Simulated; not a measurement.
**CdPd under compression and expansion**

```xyz
2
Lattice="3.0276 0.0000 0.0000 0.0000 3.0276 0.0000 0.0000 0.0000 3.6310" Properties=species:S:1:pos:R:3 pbc="T T T"
Cd    0.0000    0.0000    0.0000
Pd    1.5138    1.5138    1.8155
```

The geometry is COD entry 1524979, unchecked; take it as a test cell.

Spin polarisation is left out, and whether a magnetic state lies lower isn't shown here.

All numbers are computed: DFT, PBE, all-electron LAPW, scalar-relativistic; DFT, PBE, PAW with the program's default frozen-core files, scalar-relativistic.

For LAPW: a Γ-centred 11×11×9 k mesh, Fermi–Dirac smearing of 0.05 eV, basis error target 0.5 meV/atom, no spin polarisation. PAW takes a cutoff of 420 eV at this cell. The runs share mesh, smearing and spin set-up. Plane-wave (PAW) pressures include the program's estimate of the Pulay term.

The cell above is scaled evenly, with fractional coordinates and shape held.

```tsv
V/V(cell)	V (Å³/atom)	P, LAPW (GPa)	P, PAW (GPa)	free energy over the lowest listed, PAW (meV/atom)
0.9600	15.976	12.64	12.70	53.0
0.9800	16.309	9.16	9.22	30.3
1.0000	16.642	6.09	6.14	14.4
1.0200	16.974	3.36	3.41	4.5
1.0400	17.307	0.95	1.00	0.0
```

Cost: 10 timed runs behind this (inputs of 2 atoms) took 5.2 to 46 s of wall time each (median 22 s), on one thread of Arm Neoverse V1. Launch command: `dft run input.yaml --threads 1 --pin off --max-ram 2048MiB --backend cpu --events-out ev --progress --plain --runs-dir out`. The hosts were shared, and the program was a development build.
